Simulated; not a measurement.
**Computed properties of CdSiN2**

CdSiN$_{2}$:
```xyz
4
Lattice="1.4470 0.8354 5.4648 -1.4470 0.8354 5.4648 0.0000 -1.6709 5.4648" Properties=species:S:1:pos:R:3 pbc="T T T"
Cd     0.0000     0.0000     0.0000
Si     0.0000     0.0000     8.1973
N      0.0000     0.0000    12.6846
N      0.0000     0.0000     3.7099
```

Space group R-3m (No. 166); conventional cell a = 2.8940 Å, b = 2.8940 Å, c = 16.3945 Å, α = 90.00°, β = 90.00°, γ = 120.00°.

Method: DFT-PBEsol with PAW potentials. Structure relaxed to zero pressure with the same functional. Other levels are named where they apply.

### Cell and energy

- Volume per atom = 9.91 Å³
- Density = 7.06 g/cm³
- Formation energy from the elements (no fitted shifts) = -0.26 eV/atom

### Electronic structure

- Band gap: 1.27 eV (indirect)
- Valence-band maximum: on the Γ–S0 line, 59 % of the way from Γ (k = 0.000, 0.201, -0.201 in fractions of the reciprocal vectors)
- Conduction-band minimum: at Γ
- Smallest direct gap on the standard path: 2.02 eV
- Electron effective mass: 0.14, 0.31, 0.31 mₑ (principal values)
- Electron effective mass with spin–orbit coupling: 0.14, 0.31, 0.31 mₑ (principal values)
- HSE06 gap on the PBEsol cell: 2.34 eV
- Gap with spin–orbit coupling: 1.27 eV

### Mechanics

Bulk modulus (Birch–Murnaghan fit): 217 GPa
Pressure derivative B′: 4.8
Elastic constants (relaxed ions, GPa): C11 = 446, C12 = 128, C13 = 100, C14 = -12.5, C33 = 417, C44 = 40.4
Mechanical stability: stable (all eigenvalues of C positive)
Hill bulk and shear moduli: 218 and 92.6 GPa
Young's modulus: 243 GPa
Poisson's ratio: 0.31
Debye temperature from the elastic constants: 562 K

### Dielectric response

- Electronic dielectric constant ε∞ (DFPT) = 7.70 (xx = yy), 11.5 (zz)
- Static dielectric constant ε0 (ions relaxed, cell fixed) = 65.6 (xx = yy), 25.6 (zz)
- Born charges (a third of the trace) = Cd +2.54, Si +3.95, N -3.25 e

### Phonons

- Highest zone-centre frequency (without LO–TO term): 83.4 meV
- Zone-centre stability: no imaginary mode at Γ

The start of the workflow was typed in or built on a structure type; neither database checked (COD, Materials Project) lists it. Its standing as an ambient phase is unchecked. Symmetry was held in the PBEsol relaxation. The references are the lowest solids computed at this level, not always the standard phases (solids in place of the gases). Spin–orbit coupling is left out wherever it is not named.

Potentials: the later of the program's two PAW sets.
